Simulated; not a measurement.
Hf2CO2:
```
CELL_PARAMETERS angstrom
      3.25589     0.00000     0.00000
     -1.62795     2.81968     0.00000
      0.00000     0.00000    35.00000
ATOMIC_POSITIONS crystal
  O  0.33333 0.66667 0.43438
  Hf 0.66667 0.33333 0.46069
  C  0.00000 0.00000 0.50000
  Hf 0.33333 0.66667 0.53931
  O  0.66667 0.33333 0.56562
```
The layer is periodic in x and y and isolated along z.

In-plane strain on the r²SCAN+D4-relaxed layer, atoms relaxed; the unnamed program at the r²SCAN+D4 level (PAW). Band edges on the k-mesh, from the upper vacuum level. Strained cells keep their symmetry and size, so buckling under compression is not allowed; words on stability below refer to the unstrained layer.

| strain x / y (%) | ΔE (meV/atom) | tension xx (N/m) | tension yy (N/m) | thickness (Å) | VBM (eV) | CBM (eV) |
|---|---|---|---|---|---|---|
| -4 / -4 | 75.2 | -17.67 | -17.67 | 4.76 | -5.66 | -4.82 |
| -2 / -2 | … | … | … | … | … | … |
| -1 / 0 | 1.8 | -3.09 | -0.83 | 4.61 | -5.43 | -4.25 |
| 0 / 0 | 0.0 | 0.00 | 0.00 | 4.59 | -5.42 | -4.15 |
| 1 / 0 | 1.7 | 2.94 | 0.80 | 4.57 | -5.37 | -4.09 |
| 2 / 2 | 17.0 | 7.12 | 7.12 | 4.51 | -5.32 | -3.89 |
| 4 / 4 | … | … | … | … | … | … |

Question: Complete the blanks.

Answer: 
- 4 / 4, ΔE (meV/atom): 65.4
- 4 / 4, tension xx (N/m): 13.22
- 4 / 4, tension yy (N/m): 13.22
- 4 / 4, thickness (Å): 4.44
- 4 / 4, VBM (eV): -5.22
- 4 / 4, CBM (eV): -3.67
- -2 / -2, ΔE (meV/atom): 18.2
- -2 / -2, tension xx (N/m): -8.23
- -2 / -2, tension yy (N/m): -8.23
- -2 / -2, thickness (Å): 4.68
- -2 / -2, VBM (eV): -5.54
- -2 / -2, CBM (eV): -4.46

Space group P-3m1 (M2XT2 MXene (fcc sites)-type). The layer was typed in or built on a layer type; whether it exists free-standing was not checked. The cell was relaxed with r²SCAN+D4 under the symmetry of its start; whether a distortion lowers the energy is not shown. No spin polarisation was allowed. Spin–orbit coupling is left out wherever it is not named.

Potentials: the later of the program's two PAW sets.

Edges and masses are those of Kohn–Sham bands, whose gap is no quasiparticle gap.
